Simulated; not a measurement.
An unnamed-code run. Input:

Unnamed-code input:
```yaml
crystal:
  lattice:
    - [0.0, 5.0473118465, 5.0473118465]
    - [5.0473118465, 0.0, 5.0473118465]
    - [5.0473118465, 5.0473118465, 0.0]
  atoms:
    - { symbol: Y, position: [0.625, 0.625, 0.125] }
    - { symbol: Y, position: [0.625, 0.125, 0.625] }
    - { symbol: Y, position: [0.625, 0.625, 0.625] }
    - { symbol: Y, position: [0.125, 0.625, 0.625] }
    - { symbol: Ti, position: [0.125, 0.125, 0.625] }
    - { symbol: Ti, position: [0.125, 0.625, 0.125] }
    - { symbol: Ti, position: [0.125, 0.125, 0.125] }
    - { symbol: Ti, position: [0.625, 0.125, 0.125] }
    - { symbol: O, position: [0.75, 0.75, 0.75] }
    - { symbol: O, position: [0.5, 0.5, 0.5] }
    - { symbol: O, position: [0.0453719245, 0.4546280755, 0.0453719245] }
    - { symbol: O, position: [0.7953719245, 0.2046280755, 0.2046280755] }
    - { symbol: O, position: [0.4546280755, 0.0453719245, 0.4546280755] }
    - { symbol: O, position: [0.2046280755, 0.7953719245, 0.7953719245] }
    - { symbol: O, position: [0.0453719245, 0.0453719245, 0.4546280755] }
    - { symbol: O, position: [0.2046280755, 0.7953719245, 0.2046280755] }
    - { symbol: O, position: [0.4546280755, 0.4546280755, 0.0453719245] }
    - { symbol: O, position: [0.7953719245, 0.2046280755, 0.7953719245] }
    - { symbol: O, position: [0.4546280755, 0.0453719245, 0.0453719245] }
    - { symbol: O, position: [0.2046280755, 0.2046280755, 0.7953719245] }
    - { symbol: O, position: [0.0453719245, 0.4546280755, 0.4546280755] }
    - { symbol: O, position: [0.7953719245, 0.7953719245, 0.2046280755] }
kpoints:
  mp_grid: { grid: [5, 5, 5] }
hamiltonian:
  xc: r2scan
  pseudopotentials: { kind: paw }
scf:
  occupations: { method: gaussian, width: 0.01 }
relax:
  f_tol: 0.01
  max_steps: 60
  cell: { stress_tol: 0.03 }
output: { eigenvalues: true }
```

Output (shortened):

```
Relaxation: its limit of steps is 60 (relax.max_steps)
Pseudopotentials: kind: paw
Pseudopotential: Y, paw, valence charge 11
Pseudopotential: Ti, paw, valence charge 12
Pseudopotential: O, paw, valence charge 6
Functional definition: r2SCAN
Crystal: 22 atoms, lattice volume = 257.164 Å³
Basis set: ecut = 500 eV, 6423 PW (Γ), exchange–correlation on 216×216×216 points (64 copies of the dense FFT grid, shifted against one another)
Bands: 110, of which v1, the nominal top of the filled ones, is band 88 counted from 1 (87 counted from 0)
Symmetry: 48 space group operations
Space group: Fd-3m (ITA 227), of the structure as read, at distance tolerance 6.4e-5 Å
k-points: 10 of 125
PAW frozen core: Y, regenerated for the run's functional
PAW frozen core: Ti, regenerated for the run's functional
PAW frozen core: O, regenerated for the run's functional
Initial wavefunctions: pseudopotential atomic-orbital guess
Eigensolver: davidson
Functional: x = r2scan, c = r2scan; τ floored in thin density (d = 2e-4 eV/Å³)
all-band conjugate gradients solve this SCF's bands
SCF 1 converged in 9 iterations: F = -33460.516791 eV  dr2 = 7.19e-9
relax step   1: F+E_penalty+E_count = -33460.51679103 eV  Δ(F+E_penalty+E_count) = +0.000e0 eV  max|allowed force component| = 5.021e-4 eV/Å  Δτ_max = 0.0000 Å  P = -0.003 GPa  Ω = 257.164 Å³  (9 SCF iters, dr2 threshold 1.00e-7 eV, accepted)
Crystal: 22 atoms, lattice volume = 257.164 Å³
Initial density: handed on by an earlier stage of this run
Initial wavefunctions: pseudopotential atomic-orbital guess (no wavefunctions were taken with the density)
SCF 2 converged in 4 iterations: F = -33460.516791 eV  dr2 = 1.78e-11
relax step   2: F+E_penalty+E_count = -33460.51679103 eV  Δ(F+E_penalty+E_count) = -3.405e-9 eV  max|allowed force component| = 5.056e-4 eV/Å  Δτ_max = 0.0000 Å  P = -0.003 GPa  Ω = 257.164 Å³  stress off target by 2.75e-3 GPa  SCF on the basis re-selected at …
SCF converged after 4 iterations
Stability not checked: this state was not tested for a lower state beside it, because too few of the mixer's solves of this state at the end of the SCF gave a …
Free energy (F): -33460.516791 eV
Harris-Foulkes:  -33460.516791 eV  (|F-HF|=0.00e0)
Internal energy: -33460.516791 eV  (E = F + TS)
E sigma→0 (E₀):  -33460.516791 eV
Fermi energy:    10.954597 eV
--- Per-component energies (eV) ---
  E_band       = -1156.212346
  E_kinetic    = 4794.380824
  E_local      = -10138.826002  (includes V_loc(G=0)·N_el)
  E_nonlocal   = 863.082622
  E_hartree    = 3743.759953
  E_xc         = -2092.500673
  E_vxc        = -2928.223307  (∫ρ·V_xc dr)
  E_paw        = -17820.760228  (= ΣΔE_a)
  E_vpaw       = -1415.067075  (= ΣTr[D̂ρ^β])
  E_aug_tail   = 0.014888  (compensation charges beyond the density's cutoff)
  E_vtau       = 180.906010  (kinetic-family band-sum trace: ∫τ·v_τ [+ j·A + Jᵃ·Aᵃ] dr)
  E_ewald      = -12807.591360
  E_core_change = -2.076815  (= ΣΔE_core)
  E_smearing   =  0.000000  (= −TS)
  E_closure    = 0.000000  (closes the sum)
  Σ components = -33460.516791   (vs F -33460.516791, Δ=0.00e0)
--- Forces (eV/Å), atoms counted from 1 ---
  atom   1  Y      0.00000000     0.00000000     0.00000000
  atom   2  Y      0.00000000     0.00000000     0.00000000
  atom   3  Y      0.00000000     0.00000000     0.00000000
  atom   4  Y      0.00000000     0.00000000     0.00000000
  atom   5  Ti     0.00000000     0.00000000     0.00000000
  atom   6  Ti     0.00000000     0.00000000     0.00000000
  atom   7  Ti     0.00000000     0.00000000     0.00000000
  atom   8  Ti     0.00000000     0.00000000     0.00000000
  atom   9  O      0.00000000     0.00000000     0.00000000
  atom  10  O      0.00000000     0.00000000     0.00000000
  atom  11  O      0.00000000    -0.00050555     0.00000000
  atom  12  O      0.00050555     0.00000000     0.00000000
  atom  13  O      0.00000000     0.00050555     0.00000000
  atom  14  O     -0.00050555     0.00000000     0.00000000
  atom  15  O      0.00000000     0.00000000    -0.00050555
  atom  16  O      0.00000000     0.00050555     0.00000000
  atom  17  O      0.00000000     0.00000000     0.00050555
  atom  18  O      0.00000000    -0.00050555     0.00000000
  atom  19  O     -0.00050555     0.00000000     0.00000000
  atom  20  O      0.00000000     0.00000000     0.00050555
  atom  21  O      0.00050555     0.00000000     0.00000000
  atom  22  O      0.00000000     0.00000000    -0.00050555
  max |Σ_I F_I| component: 1.84e-18 eV/Å
--- Stress (GPa, compression-positive) ---
       -0.002751       0.000000       0.000000
        0.000000      -0.002751       0.000000
        0.000000       0.000000      -0.002751
  P = ⅓ Tr σ = -0.0028 GPa (-0.028 kbar)
  The stress holds the Pulay correction. Without it, at fixed plane waves, as pw.x and ABINIT print it: P = -0.1016 GPa
  The stress includes an estimate of the error left by incomplete SCF convergence (largest component  0.0000 GPa …
--- Band table (eV; the first three rows and the last of 10) ---
  k-point 0: bands = ["-49.1979", "-49.1888", "-49.1888", "-49.1888", "-32.2974", "-32.2272", "-32.2272", "-32.2272", "-24.4880", "-24.4473", "-24.4473", "-24.4473", "-24.4299", "-24.4299", "-24.3294", "-24.3294", "-24.3294", "-24.3244", "-24.3244", …
  k-point 1: bands = ["-49.1973", "-49.1895", "-49.1888", "-49.1888", "-32.2926", "-32.2322", "-32.2272", "-32.2272", "-24.4811", "-24.4429", "-24.4429", "-24.4413", "-24.4235", "-24.4235", "-24.3425", "-24.3371", "-24.3371", "-24.3276", "-24.3276", …
  k-point 2: bands = ["-49.1959", "-49.1908", "-49.1888", "-49.1888", "-32.2825", "-32.2426", "-32.2273", "-32.2273", "-24.4724", "-24.4396", "-24.4396", "-24.4170", "-24.3988", "-24.3988", "-24.3757", "-24.3647", "-24.3647", "-24.3279", "-24.3279", …
  k-point 9: bands = ["-49.1945", "-49.1922", "-49.1888", "-49.1888", "-32.2714", "-32.2538", "-32.2273", "-32.2273", "-24.4550", "-24.4402", "-24.4261", "-24.4105", "-24.4015", "-24.4006", "-24.3700", "-24.3677", "-24.3663", "-24.3395", "-24.3380", …
  band table: 110 of 110 bands, residual norms ≤ 1.0e-3 eV
--- Relaxed structure (1 steps of the walk, 1 accepted, 1 SCFs on fresh bases) ---
  F+E_penalty+E_count = -33460.51679103 eV   max|allowed force component| = 5.056e-4 eV/Å   (the final SCF, on the basis selected at the relaxed cell)
to start a new deck from the relaxed geometry:
  cell:  # Å, volume = 257.1641 Å³
    - [0.0, 5.0473118465, 5.0473118465]
    - [5.0473118465, 0.0, 5.0473118465]
    - [5.0473118465, 5.0473118465, 0.0]
  atoms:
    - { symbol: Y, position: [0.625, 0.625, 0.125] }
    - { symbol: Y, position: [0.625, 0.125, 0.625] }
    - { symbol: Y, position: [0.625, 0.625, 0.625] }
    - { symbol: Y, position: [0.125, 0.625, 0.625] }
    - { symbol: Ti, position: [0.12499999999999999, 0.12499999999999999, 0.625] }
    - { symbol: Ti, position: [0.125, 0.625, 0.125] }
    - { symbol: Ti, position: [0.12499999999999999, 0.12499999999999999, 0.12499999999999999] }
    - { symbol: Ti, position: [0.625, 0.125, 0.125] }
    - { symbol: O, position: [0.7499999999999999, 0.7499999999999999, 0.7499999999999999] }
    - { symbol: O, position: [0.49999999999999994, 0.49999999999999994, 0.49999999999999994] }
    - { symbol: O, position: [0.045371924499999994, 0.45462807549999995, 0.04537192450000002] }
    - { symbol: O, position: [0.7953719244999999, 0.2046280755, 0.2046280755] }
    - { symbol: O, position: [0.45462807549999995, 0.045371924499999994, 0.45462807549999995] }
    - { symbol: O, position: [0.20462807549999995, 0.7953719244999999, 0.7953719244999999] }
    - { symbol: O, position: [0.0453719245, 0.0453719245, 0.45462807549999995] }
    - { symbol: O, position: [0.2046280755, 0.7953719244999999, 0.2046280755] }
    - { symbol: O, position: [0.45462807549999995, 0.45462807549999995, 0.045371924499999994] }
    - { symbol: O, position: [0.7953719244999999, 0.20462807549999995, 0.7953719244999999] }
    - { symbol: O, position: [0.45462807549999995, 0.045371924499999994, 0.04537192450000002] }
    - { symbol: O, position: [0.2046280755, 0.2046280755, 0.7953719244999999] }
    - { symbol: O, position: [0.045371924499999994, 0.45462807549999995, 0.45462807549999995] }
    - { symbol: O, position: [0.7953719244999999, 0.7953719244999999, 0.20462807549999995] }
```

Cost: roughly 60 core-seconds on shared cores.

The workflow started from a Materials Project entry (that database holds measured and hypothetical structures alike); the Crystallography Open Database files this formula in space group No. 227, but the cells were not matched. Whether it is the stable phase at ambient conditions was not checked. The r²SCAN relaxation kept the symmetry of its start; its stability against distortions is not shown here. The run is not spin-polarised. Spin–orbit coupling is left out wherever it is not named.

Potentials: the later of the program's two PAW sets.

The unnamed code is a plane-wave DFT program.
